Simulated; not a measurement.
# antifluorite-structured Cm2Ge

The computed numbers are results of PBE+U (U_eff = 4 eV on Cm 5f), scalar-relativistic (collinear spin) in a plane-wave PAW code at 420 eV, 8×8×8 k-mesh, Gaussian smearing of 0.05 eV; PAW files: the program's generated set soft_2.

```
CELL_PARAMETERS angstrom
0.00000 3.54839 3.54839
3.54839 0.00000 3.54839
3.54839 3.54839 0.00000
ATOMIC_POSITIONS crystal
Cm 0.25000 0.25000 0.25000
Cm 0.75000 0.75000 0.75000
Ge 0.00000 0.00000 0.00000
```

The structure was built from a prototype; whether the compound forms in it isn't claimed.

Magnetic state: ferromagnetic, site spin moments Cm 7.17; Ge -0.13 μB.

The run above is the reference. The same cell was run again with other input settings; several of them aren't fit for production, so the rows show the settings' effect and aren't properties of the material.

```tsv
keys changed	outcome	ΔE (meV/atom)	P (GPa)	gap on the mesh (eV)	cell moment (μB)	largest force component (eV/Å)	SCF iterations	rough core-seconds	new warnings
none (reference)	converged	0.0	0.0	metal	15.58	0.000	–	–	–
hamiltonian.pseudopotentials: {"kind": "nc", "accuracy": "standard"}; magnetization: {"spin_polarized": true} → {"noncollinear": true, "spin_orbit": true}	refused	–	–	–	–	–	0	0.1	–
scf.lower_state_search: "light"	converged	0.0	0.0	metal	15.58	0.000	11	21	–
scf.algorithm: "density_mixing"	converged	0.0	0.0	metal	15.58	0.000	11	20	–
```

These changes also left energy (to 0.1 meV/atom), pressure, gap, moment and forces as in the reference: scf.eigensolver.kind: "davidson"; scf.algorithm: "density_mixing".

ΔE is the energy with the smearing extrapolated to zero. It is left out where the change alters the Hamiltonian or the spin treatment. The varied runs start from atomic densities (corrected by the program's trained start where that serves), with the default search for lower states unless a row changes it, while the reference went on from a saved state, so a magnet may end in another state whatever the setting.

- Message for «hamiltonian.pseudopotentials: {"kind": "nc", "accuracy": "standard"}; magnetization: {"spin_polarized": true} → {"noncollinear": true, "spin_orbit": true}»: inconsistent input (magnetization.spin_orbit, hamiltonian.pseudopotentials.kind): true requires a fully-relativistic hamiltonian.pseudopotentials.kind (nc_fr or paw_fr), or kind: all_electron without datasets and paw, which then solves Dirac's equation on LAPW.

**Question.** What happens with these changes: scf.initial_density.chi_scale: 0.3; hamiltonian.xc: "pbe" → "r2scan"; kpoints.mp_grid.grid: [8, 8, 8] → [4, 4, 4]?

**Answer.** outcome converged, P (GPa) 0.0, gap on the mesh (eV) metal, cell moment (μB) 15.72, largest force component (eV/Å) 0.000, SCF iterations 11, rough core-seconds 14, new warnings cutoff below recommended.

**Question.** What happens with these changes: scf.occupations.width: 0.05 → 0.1?

**Answer.** outcome converged, ΔE (meV/atom) -0.2, P (GPa) 0.0, gap on the mesh (eV) metal, cell moment (μB) 15.55, largest force component (eV/Å) 0.000, SCF iterations 11, rough core-seconds 22.

2 further runs (cut off, refused for memory, with changed atoms or starts, or in doubt) are left out.

Of the reference: These numbers lack spin–orbit coupling. The run wasn't fully tested for a lower electronic state. Site moments are of spin, integrated over atomic spheres.

Hardware for the timed runs behind this: 2 threads of Arm Neoverse V1. The hosts were shared with other jobs. The program was a development build.
